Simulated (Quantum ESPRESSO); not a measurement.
```xyz
12
Lattice="5.6379 0.0000 0.0000 -2.8190 4.8826 0.0000 0.0000 0.0000 7.3183" Properties=species:S:1:pos:R:3 pbc="T T T"
K      0.0000     0.0000     3.6592
Al     0.0000     0.0000     0.0000
Mo     2.8190     1.6275     1.6810
Mo     0.0000     3.2550     5.6373
O     -1.4906     4.1157     6.1890
O      4.3096     0.7669     1.1294
O      0.0000     1.5338     6.1890
O      2.8190     3.3488     1.1294
O      1.4906     4.1157     6.1890
O      1.3283     0.7669     1.1294
O      2.8190     1.6275     3.4319
O      0.0000     3.2550     3.8865
```
Geometry: a computed entry of the Materials Project; it was not checked against measured cells. It is KAl(MoO4)2 in P-3m1; whether this form has been observed was not checked. Stability against distortions was not tested. Forces on the atoms reach 0.96 eV/Å at this level. The run has no spin polarisation.

A lattice sum over point charges, one formal value an element (K +1, Al +3, Mo +6, O -2), with no Sternheimer factor, costs far less than a self-consistent run. Taken along the main axis of each site's self-consistent tensor, it gives:

| site | V along that axis, point charges (a.u.) |
|---|---|
| K (atom 1) | -0.021 |
| Mo (atoms 3, 4) | -0.003 |
| O1 (atoms 5, 6, 7, 8, 9, 10) | 0.339 |
| O2 (atoms 11, 12) | 0.301 |

Problem. How do the values of the PAW reconstruction of the field gradient on a scalar-relativistic PBE ground state (a modified build of Quantum ESPRESSO, JTH datasets) compare?

Solution. 
```
site  Vzz, PAW (a.u.)  PAW over point charges
----  ---------------  ----------------------
K              -0.189                     9.2
Mo              0.360                    -120
O1              0.423                     1.2
O2              0.122                     0.4
```
Along that axis the sign differs on Mo.  Cores are frozen. Against all-electron runs on small test molecules, this scheme's |Vzz| missed by +10 % on K, +6 % on Mo, −2 to +6 % on O.
